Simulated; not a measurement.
IrO2 in space group R3m (No. 160; Ir on 3a, O on 3a, O on 3a), PBE in a plane-wave PAW code, all energies at zero smearing, with the estimated change up to a 700 eV cutoff added, with one set of potentials and settings (totals compare only within such a set). Cell of 3 atoms (1 Ir, 2 O): -13064.434 eV.

| element | reference phase | E (eV/atom) |
|---|---|---|
| Ir | Fm-3m, 1 atoms in the cell | -11935.3137 |
| O | C2/m, 4 atoms in the cell, spin-polarised | -565.0000 |

Formation energy per atom, worked out: (-13064.434 − 1×(-11935.3137) − 2×(-565.0000))/3 = 0.293 eV/atom (28 kJ per mol of atoms), at 0 K, without zero-point energy or fitted corrections.

A made-up cell: these elements were put on the sites of a structure type; neither database checked (COD, Materials Project) lists it. It is not the phase usual at ambient conditions (space group No. 136). The cell was relaxed with PBE under the symmetry of its start; its stability against distortions is not shown here. The run is not spin-polarised. A crystal of weakly bound layers computed without a dispersion correction: the cell and the soft elastic constants depend strongly on that. The references are the lowest solids computed at this level, not always the standard phases (solids in place of the gases). Scalar-relativistic: spin–orbit coupling is off unless named, which matters more the heavier the elements.

Potentials: the later of the program's two PAW sets.
